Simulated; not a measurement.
**FeBiO3, first-principles data**

FeBiO3:
```xyz
5
Lattice="3.7938 0.0000 0.0000 0.0000 3.7938 0.0000 0.0000 0.0000 3.7938" Properties=species:S:1:pos:R:3 pbc="T T T"
Bi     1.8969     1.8969     1.8969
Fe     0.0000     0.0000     0.0000
O      0.0000     0.0000     1.8969
O      0.0000     1.8969     0.0000
O      1.8969     0.0000     0.0000
```
The run is spin-polarised; directions of the spins, atom by atom: 0 ↑ 0 0 0.

Space group Pm-3m (No. 221), cubic perovskite; conventional cell a = b = c = 3.7938 Å, α = β = γ = 90.00°.

Method: the unnamed program at the PBEsol level (PAW). Structure relaxed to zero pressure with the same functional. Other levels are named where they apply.

Cell and energy:

```json
{
 "volume_per_atom": "10.92 Å³",
 "density": "9.51 g/cm³",
 "Formation energy from the elements (no fitted shifts)": "-107 kJ/mol of atoms"
}
```

Electronic structure:

```json
{
 "electronic_character": "metallic (no gap)",
 "Density of states at the Fermi level": "0.50 states/eV per atom (mean over ±0.08 eV)"
}
```

Magnetism:

```json
{
  "magnetic_order": "ferromagnetic",
  "net_moment": "0.53 μB per atom"
}
```

Mechanics:

```json
{
  "Elastic constants (relaxed ions, GPa)": "C11 = 265, C12 = 144, C44 = 64.1",
  "mechanical_stability": "stable (all eigenvalues of C positive)",
  "hill_bulk_and_shear_moduli": "184 and 62.8 GPa",
  "Young's modulus": "169 GPa",
  "Poisson's ratio": "0.35",
  "debye_temperature_from_the_elastic_constants": "387 K"
}
```

The start of the workflow was typed in or built on a structure type; neither database checked (COD, Materials Project) lists it. It is not the phase usual at ambient conditions (space group No. 161). The PBEsol relaxation kept the symmetry of its start; whether a distortion lowers the energy is not shown. Magnetic state: ferromagnetic, chosen from 4 collinear starts compared on coarse meshes (ties went to the first, and starts can fall back to one state), not a proven ground state. No Hubbard U is applied. The compound may be a true metal, but semilocal functionals without U, or a wrong spin order, can also close a gap. As this level gives no gap, shear constants depend on the k-mesh and smearing (Fermi–Dirac, 0.1 eV here). On the denser mesh and wider smearing of the elastic run this cell carries a stress of 0.6 GPa. The references are the lowest solids computed at this level, not always the standard phases (solids in place of the gases). Scalar-relativistic: spin–orbit coupling is off unless named, which matters more the heavier the elements.

Potentials: the earlier of the program's two PAW sets. The files were generated under PBE; for other functionals the program regenerates the frozen cores, and for LDA and PBEsol the local potential too.
